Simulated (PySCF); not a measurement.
# Data sheet of the B2F3 cation (charge +1, singlet; connectivity as in SMILES F[B]B(F)F, which leaves out the charge)

**Molecular properties.** Highest occupied level: -16.25 eV (PBE/def2-TZVPD, PySCF) [1]. Highest occupied level: -16.68 eV (r2SCAN/def2-TZVPD, PySCF) [2]. Highest occupied level: -16.68 eV (r2SCAN/def2-TZVPD, PySCF) [1]. Orbital gap: 5.41 eV (PBE/def2-TZVPD, PySCF) [1]. Orbital gap: 6.08 eV (r2SCAN/def2-TZVPD, PySCF) [1]. Orbital gap: 6.10 eV (r2SCAN/def2-TZVPD, PySCF) [2].

[1] gas phase, geometry ωB97X-D3(BJ)/def2-SVP. [2] gas phase, geometry PBE0-D3(BJ)/def2-SVP.

Levels differ between rows, so values are not all on one footing.
